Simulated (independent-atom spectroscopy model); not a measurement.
## X-ray reflectivity of Ru / SiC

Calculated: specular X-ray reflectivity by Parratt recursion with Névot-Croce roughness and Henke factors; no beam divergence or background; θ is the grazing angle of incidence, not 2θ. Photon energy 8047.8 eV; layers from the top.

| layer | density (g/cm³) | thickness (nm) | roughness of its top (nm) |
| --- | --- | --- | --- |
| Ru | 11.57 | 4.15 | 0.98 |
| SiC | 3.21 | substrate | 0.48 |

```tsv
θ (°)	log₁₀ R
0.1	-0.02
0.15	-0.03
0.2	-0.04
0.25	-0.06
0.3	-0.23
0.35	-0.35
0.4	-0.48
0.45	-0.62
0.5	-0.77
0.55	-0.92
0.6	-1.09
0.65	-1.27
0.7	-1.46
0.75	-1.67
0.8	-1.89
0.85	-2.13
0.9	-2.40
0.95	-2.70
1	-3.04
1.05	-3.44
1.1	-3.85
1.15	-4.10
1.2	-4.05
1.25	-3.91
1.3	-3.82
1.35	-3.77
1.4	-3.76
1.45	-3.79
1.5	-3.84
1.55	-3.90
1.6	-3.99
1.65	-4.09
1.7	-4.19
1.75	-4.31
1.8	-4.43
1.85	-4.55
1.9	-4.67
1.95	-4.78
2	-4.89
2.05	-4.99
2.1	-5.08
2.15	-5.16
2.2	-5.24
2.25	-5.31
2.3	-5.39
2.35	-5.46
2.4	-5.54
2.45	-5.62
2.5	-5.70
2.55	-5.79
2.6	-5.87
2.65	-5.96
2.7	-6.05
2.75	-6.14
2.8	-6.23
2.85	-6.32
2.9	-6.41
2.95	-6.50
3	-6.59
3.05	-6.68
```

The reflectivity stays below one half from 0.35° on. Away from its ends the grid shows 1 minimum deeper than 0.02 in log₁₀ R, and log₁₀ R is -6.7 at 3.05°.
